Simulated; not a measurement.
Question: Each is relaxed and computed with PBE (plane waves, PAW). Which is the only metal?
(A) Zn3P4W, Pmn2_1 (Pearson symbol oP16)
(B) Si2W, fluorite or antifluorite type
(C) SiGe, Pmma (Si on 2e, Si on 2f, Ge on 2e, Ge on 2f)
(D) SiC, Pm-3n (Si on 6c, C on 6d)

Answer: B, Si2W, fluorite or antifluorite type. Si2W: metal; SiC: gap 1.88 eV (indirect); SiGe: gap 0.37 eV (indirect); Zn3P4W: gap 0.32 eV (indirect). Constructed cells (a structure type filled with these elements, in neither database checked): Si2W, fluorite or antifluorite type. Typed or built starts, not in the databases checked: SiC, Pm-3n (Si on 6c, C on 6d); SiGe, Pmma (Si on 2e, Si on 2f, Ge on 2e, Ge on 2f); Zn3P4W, Pmn2_1 (Pearson symbol oP16). Not the usual ambient phase: Si2W, fluorite or antifluorite type; SiC, Pm-3n (Si on 6c, C on 6d). All cells were relaxed under the symmetry of their starts (and spin orders); stability against distortions was not tested throughout. Rows with no word on spin ran without spin polarisation. Spin–orbit coupling is left out wherever it is not named.

Potentials: the later of the program's two PAW sets.
